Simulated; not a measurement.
RuN3:
```
RuN3
1.0
    3.80853     0.00000     0.00000
    0.00000     3.80853     0.00000
    0.00000     0.00000     3.80853
Ru N
1 3
Direct
  0.00000   0.00000   0.00000
  0.00000   0.50000   0.00000
  0.50000   0.00000   0.00000
  0.00000   0.00000   0.50000
```
The run is spin-polarised, on an 11×11×11 k-mesh, and holds small moments: 0.05 μB on Ru and −0.11 μB on each N.

Relaxed with PBE. Special points in fractions of this cell's reciprocal vectors: Γ (0.000, 0.000, 0.000); X (0.000, 0.500, 0.000); M (0.500, 0.500, 0.000); R (0.500, 0.500, 0.500).

List the band energies nearest the Fermi level at these points for DFT-PBE with PAW potentials.

In eV from the Fermi level; about four levels below and three above (degenerate sets whole), none deeper than 8.9 eV; … stands for higher levels left out; points with the same levels are listed once.

```tsv
k	below	above
Γ ↑	-0.54 -0.54 -0.54 -0.07 -0.07 -0.07	…
X ↑	-2.09 -1.00 -0.20 -0.20	1.34 1.83 1.83
M ↑	-4.78 -4.78 -2.00 -1.48 -1.48	1.00 1.74 1.86 1.86
R ↑	-6.35 -6.35 -6.35 -6.19	1.01 1.01 1.01
Γ ↓	-0.75 -0.75 -0.75 -0.22 -0.22 -0.22	…
X ↓	-2.27 -1.20 -0.36 -0.36	1.31 1.71 1.71
M ↓	-4.82 -4.82 -2.07 -1.67 -1.67	0.77 1.69 1.74 1.74
R ↓	-6.42 -6.42 -6.42 -6.24	0.79 0.79 0.79
```

Space group Pm-3m (ReO3 type). The cell is hypothetical: Ru and N were put on the sites of this structure type, and neither database checked (COD, Materials Project) lists it. The PBE relaxation kept the symmetry of its start; its stability against distortions is not shown here. Magnetic state: weakly ferrimagnetic, not a proven ground state. A ferromagnetic start on a 9×9×9 k-mesh, at nearly the same lattice constant, lost its moments altogether, so the splitting between ↑ and ↓ levels is uncertain. Its Fermi energy was 6.65 eV against 6.77 eV here, so levels this close to the Fermi level, as at Γ, may lie on either side of it. The cell holds one Ru atom, so no antiferromagnetic order between Ru atoms was within reach. Its formation energy is positive at this level, so the cell is unstable against separation into the elements. No Hubbard U is applied. Scalar-relativistic: spin–orbit coupling is off unless named, which matters more the heavier the elements.

Potentials: the earlier of the program's two PAW sets.
